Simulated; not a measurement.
**Property card for SiGeO3**

SiGeO3:
```
SiGeO3
1.0
    3.38944     0.00000     0.00000
    0.00000     3.38944     0.00000
    0.00000     0.00000     4.28360
Si Ge O
1 1 3
Direct
  0.50000   0.50000   0.60092
  0.00000   0.00000   0.14625
  0.00000   0.50000   0.48279
  0.50000   0.00000   0.48279
  0.50000   0.50000   0.97744
```

Space group P4mm (No. 99); conventional cell a = b = 3.3894 Å, c = 4.2836 Å, α = β = γ = 90.00°.

Method: LDA (plane waves, PAW). Geometry: relaxed at this level of theory. Other levels are named where they apply.

Cell and energy:

```yaml
volume_per_atom: 9.84 Å³
density: 5.02 g/cm³
Formation energy from the elements (no fitted shifts): -1.99 eV/atom
```

Electronic structure:

```yaml
band_gap: 1.63 eV (indirect)
valence_band_maximum: at X
conduction_band_minimum: at Z
smallest_direct_gap_on_the_standard_path: 2.43 eV
electron_effective_mass: 0.32, 0.46, 0.46 mₑ (principal values)
hole_effective_mass: 0.25, 0.49, 1.9 mₑ (principal values)
```

Dielectric response:

```yaml
Electronic dielectric constant ε∞ (DFPT): 5.86 (xx = yy), 4.99 (zz)
Born charges (a third of the trace): Si +4.05, Ge +3.75, O -2.72 to -2.54 e
Largest static χ(2) component: 9.7 pm/V
```

Phonons:

```yaml
Highest zone-centre frequency (without LO–TO term): 891 cm⁻¹
zone_centre_stability: unstable, softest mode 100i cm⁻¹
dynamical_stability_on_the_path: unstable, down to 182i cm⁻¹
```

The start of the workflow was typed in or built on a structure type; neither database checked (COD, Materials Project) lists it. Its standing as an ambient phase is unchecked. The cell was relaxed with LDA under the symmetry of its start. A crystal of weakly bound units computed without a dispersion correction: the cell and the soft elastic constants depend strongly on that. The references are the lowest solids computed at this level, not always the standard phases (solids in place of the gases). Spin–orbit coupling is left out wherever it is not named.

Potentials: the earlier of the program's two PAW sets. The files were generated under PBE; for other functionals the program regenerates the frozen cores, and for LDA and PBEsol the local potential too.
